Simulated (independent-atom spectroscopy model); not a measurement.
**InCu₆ClO₈: electron backscattering and penetration**

Material: InCu₆ClO₈, density 5.581 g/cm³ (from a DFT-relaxed cell). Simulated by single-scattering Monte Carlo in a thick homogeneous target (6000 tracks per energy, so values carry statistical noise): Dirac partial-wave elastic cross sections of free atoms and continuous slowing down by the Joy-Luo formula, without straggling or secondary electrons. Tracks are followed down to 3 % of the beam energy or 100 eV, whichever is larger.

Beam tilt 45° from the normal.

```tsv
beam (keV)	backscatter coefficient	mean exit energy / beam energy	depth holding 99 % of tracks (nm)	median deposition depth (nm)	radius holding 90 % of exits (nm)
10	0.38	0.71	480	140	300
15	0.38	0.72	930	270	590
30	0.38	0.73	3000	880	1900
```

Run: 0.93 s of CPU time on 1 thread of Intel(R) Xeon(R) Processor @ 2.60GHz (shared host), peak memory 0.87 GiB.
